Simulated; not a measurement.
AlB₂ in space group P6/mmm (No. 191; Al on 1a, B on 2d), a = 2.9955 Å, b = 2.9955 Å, c = 3.2622 Å, α = 90.00°, β = 90.00°, γ = 120.00°.

Relaxed with r²SCAN.

Q: Tabulate the valence density and the electron localisation function along the shortest Al–B contact (2.38 Å), plane-wave PAW r²SCAN.

A: 

| distance from Al (Å) | density (e/Å³) | ELF |
|---|---|---|
| 0.24 | 0.06 | 0.04 |
| 0.36 | 0.06 | 0.01 |
| 0.48 | 0.08 | 0.01 |
| 0.59 | 0.12 | 0.06 |
| 0.71 | 0.17 | 0.20 |
| 0.83 | 0.22 | 0.38 |
| 0.95 | 0.25 | 0.49 |
| 1.07 | 0.28 | 0.55 |
| 1.19 | 0.32 | 0.58 |
| 1.31 | 0.36 | 0.61 |
| 1.43 | 0.41 | 0.62 |
| 1.55 | 0.48 | 0.62 |
| 1.66 | 0.57 | 0.58 |
| 1.78 | 0.65 | 0.47 |
| 1.90 | 0.68 | 0.28 |
| 2.02 | 0.62 | 0.10 |
| 2.14 | 0.46 | 0.02 |

The density is the valence pseudo-density with augmentation charge, so density and ELF within about 1 Å of a nucleus are not all-electron values.

The cell was relaxed with r²SCAN under the symmetry of its start; of distortions, only those at the zone centre were tested.

Potentials: the later of the program's two PAW sets.
